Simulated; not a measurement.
Ce:
```yaml
crystal:
  lattice:
    - [2.79952, 1.61954, 0.00000]
    - [-2.79952, 1.61954, 0.00000]
    - [-1.86978, 0.00000, 2.64491]
  atoms:
    - { symbol: Ce, position: [0.00000, 0.00000, 0.50000] }
```

Relaxed with PBEsol. Special points in fractions of this cell's reciprocal vectors: Γ (0.000, 0.000, 0.000); C (0.375, 0.375, 0.000); C2 (-0.375, 0.625, 0.000); Y2 (-0.500, 0.500, 0.000); M2 (-0.500, 0.500, 0.500); D (-0.250, 0.750, 0.500); D2 (0.250, 0.250, 0.500); A (0.000, 0.000, 0.500); L2 (0.000, 0.500, 0.500); V2 (0.000, 0.500, 0.000).

### Question
List the band energies nearest the Fermi level at these points for DFT-PBEsol with PAW potentials.

### Answer
In eV from the Fermi level; about four levels below and three above (degenerate sets whole), none deeper than 8.9 eV; points with the same levels are listed once.

```json
[
 {"k": "Γ", "below": "-2.63 -0.32", "above": "0.40 0.40 0.40"},
 {"k": "C", "below": "-2.48 -0.52", "above": "0.49 0.65 0.66"},
 {"k": "Y2", "below": "-3.32 -2.66", "above": "0.53 0.69 0.69"},
 {"k": "M2", "below": "-2.26 -0.22", "above": "0.48 0.48 0.87"},
 {"k": "D", "below": "-1.34 -0.01 -0.01", "above": "0.18 0.78 0.78"},
 {"k": "L2", "below": "-3.31 -2.65", "above": "0.54 0.69 0.69"}
]
```

Space group I4/mmm (nearly fcc (Cu type)). The cell lies within 0.08 Å of space group Fm-3m (fcc (Cu type)), so the lower symmetry may be a remainder of the relaxation. The PBEsol relaxation kept the symmetry of its start. No spin polarisation was allowed. The 4f shell is in the valence. No Hubbard U is applied. Point labels and valley counts follow the cell and symmetry of the run, lower than the named group. Spin–orbit coupling is left out wherever it is not named.

Potentials: the later of the program's two PAW sets.
